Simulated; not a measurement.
## From formation energies to a reaction energy: Na2TiTe3

The calculation used an electronic-structure code, DFT PBE, scalar-relativistic, plane waves, PAW. All cells share a 420 eV cutoff and Γ-centred k meshes spaced about 0.3 Å⁻¹ or finer (0.25 for metals, 2π included). No spin polarisation.

The zero of energy is the elements' standard structures at the same level; no fitted shifts are applied.

Temperature and zero-point effects are left out. No dispersion correction is applied, so the spacing and binding between layers, chains or molecules are poorly described (TiTe2 P-3m1). These runs have no spin–orbit coupling, which can matter for Te. The reference form of Te is held partly by dispersion forces, which this level lacks.

A trial structure of Na2TiTe3 (reached from: random cell; relaxed: space group Amm2 (No. 38), a = 4.439 Å, b = 12.285 Å, c = 8.300 Å) has a formation energy of -0.735 eV/atom. At its composition the lowest mixture among the elements and 8 reference phases computed alike (others may be missing) consists of these:

| phase | source | ΔE_f (eV/atom) |
| --- | --- | --- |
| Na2Te (Fm-3m) | COD | -0.940 |
| TiTe2 (P-3m1) | COD | -0.702 |

Problem. Write the balanced decomposition and find its energy per atom, per formula unit and per mole of formula units.

Solution. Balancing Na, Ti and Te gives Na2TiTe3 → Na2Te + TiTe2. The left side holds 6 atoms, and the products take 3/6 (Na2Te) and 3/6 (TiTe2) of them. The mixture therefore lies at 3/6 × (-0.940) + 3/6 × (-0.702) = -0.821 eV/atom. The reaction energy is -0.821 − (-0.735) = -0.086 eV/atom. Times 6 atoms that is -0.516 eV per Na2TiTe3, and times 96.485 it is -50 kJ per mole of Na2TiTe3. Decomposition is downhill, so the trial structure is unstable against this mixture.
